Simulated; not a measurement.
Data:

TiRh₃:
```xyz
4
Lattice="-1.9129 1.9129 3.7741 1.9129 -1.9129 3.7741 1.9129 1.9129 -3.7741" Properties=species:S:1:pos:R:3 pbc="T T T"
Rh     0.0000     0.0000     3.7741
Rh     0.0000     1.9129     1.8870
Rh     1.9129     0.0000     1.8870
Ti     0.0000     0.0000     0.0000
```

This is the PBEsol-relaxed structure.

**Question.** All from plane-wave PAW PBEsol, unless another level is named. Estimate the formation energy from the elements (no fitted shifts).

**Answer.** -0.53 eV/atom.

**Question.** Give the density of states at the Fermi level.

**Answer.** 0.99 states/eV per atom (mean over ±0.08 eV).

**Question.** Predict the gap with spin–orbit coupling.

**Answer.** none (metallic).

Space group I4/mmm. A made-up cell: these elements were put on the sites of a structure type; neither database checked (COD, Materials Project) lists it. COD files the formula under space group No. 221, so this cell is another polymorph or a model. Its standing as an ambient phase is unchecked. Symmetry was held in the PBEsol relaxation; of distortions, only those at the zone centre were tested. No spin polarisation was allowed. The references are the lowest solids computed at this level, not always the standard phases. Scalar-relativistic: spin–orbit coupling is off unless named, which matters more the heavier the elements.

Potentials: the earlier of the program's two PAW sets. The files were generated under PBE; for other functionals the program regenerates the frozen cores, and for LDA and PBEsol the local potential too.
